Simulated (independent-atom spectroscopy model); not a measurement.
X-ray reflectivity of VO₂ / TiO₂ / Si₃N₄ / Au / SrTiO₃

Calculated: specular X-ray reflectivity by Parratt recursion with Névot-Croce roughness and Henke factors; no beam divergence or background; θ is the grazing angle of incidence, not 2θ. Photon energy 17479.3 eV; layers from the top.

```csv
layer,density (g/cm³),thickness (nm),roughness of its top (nm)
VO₂,4.09,6.07,0.79
TiO₂,4.02,4.53,0.92
Si₃N₄,2.97,4.74,0.71
Au,18.04,2.27,0.7
SrTiO₃,5.12,substrate,0.41
```

(θ (°), log₁₀ R): (0.080, -0.01), (0.110, -0.02), (0.140, -0.09), (0.170, -0.85), (0.200, -0.57), (0.230, -0.85), (0.260, -1.20), (0.290, -1.11), (0.320, -1.20), (0.350, -1.52), (0.380, -1.74), (0.410, -1.73), (0.440, -1.87), (0.470, -2.17), (0.500, -2.33), (0.530, -2.33), (0.560, -2.48), (0.590, -2.77), (0.620, -2.93), (0.650, -3.00), (0.680, -3.21), (0.710, -3.57), (0.740, -3.76), (0.770, -3.84), (0.800, -4.12), (0.830, -4.43), (0.860, -4.45), (0.890, -4.50), (0.920, -4.72), (0.950, -4.81), (0.980, -4.77), (1.010, -4.82), (1.040, -4.92), (1.070, -4.92), (1.100, -4.93), (1.130, -5.00), (1.160, -5.09), (1.190, -5.15), (1.220, -5.22), (1.250, -5.32), (1.280, -5.42), (1.310, -5.51), (1.340, -5.60), (1.370, -5.71), (1.400, -5.82), (1.430, -5.91), (1.460, -6.02), (1.490, -6.13), (1.520, -6.24), (1.550, -6.34), (1.580, -6.45), (1.610, -6.55), (1.640, -6.66), (1.670, -6.76), (1.700, -6.86), (1.730, -6.96), (1.760, -7.07), (1.790, -7.17), (1.820, -7.27), (1.850, -7.38)

The reflectivity stays below one half from 0.17° on. Away from its ends the grid shows 3 minima deeper than 0.02 in log₁₀ R, and log₁₀ R is -7.4 at 1.85°. Above the critical angle this step would barely resolve the fastest fringes.
